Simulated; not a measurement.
A starting guess for NbAs:

```xyz
2
Lattice="3.5411 0.0000 0.0000 -1.7705 3.0667 0.0000 0.0000 0.0000 3.4559" Properties=species:S:1:pos:R:3 pbc="T T T"
Nb     0.0000     0.0000     0.0000
As     1.7705     1.0222     1.7280
```

Question: What pressure does PBE in a plane-wave PAW code find here?

Answer: -7.1 GPa.

Question: Cell and atoms are relaxed under the start's symmetry. What changes?

Answer: The volume shrinks by 5.6 % and the energy changes by -28 meV/atom; space group P-6m2. Structure at the end of this first relaxation, on a coarse k-mesh:
```xyz
2
Lattice="3.4250 0.0000 0.0000 -1.7125 2.9662 0.0000 0.0000 0.0000 3.4887" Properties=species:S:1:pos:R:3 pbc="T T T"
Nb     0.0000     0.0000     0.0000
As     1.7125     0.9887     1.7444
```

A made-up cell: these elements were put on the sites of a structure type; neither database checked (COD, Materials Project) lists it. COD files the formula under space group No. 109, so this cell is another polymorph or a model. Whether it is the stable phase at ambient conditions was not checked. The cell was relaxed with PBE under the symmetry of its start; whether a distortion lowers the energy is not shown. No spin polarisation was allowed.

Potentials: the later of the program's two PAW sets.
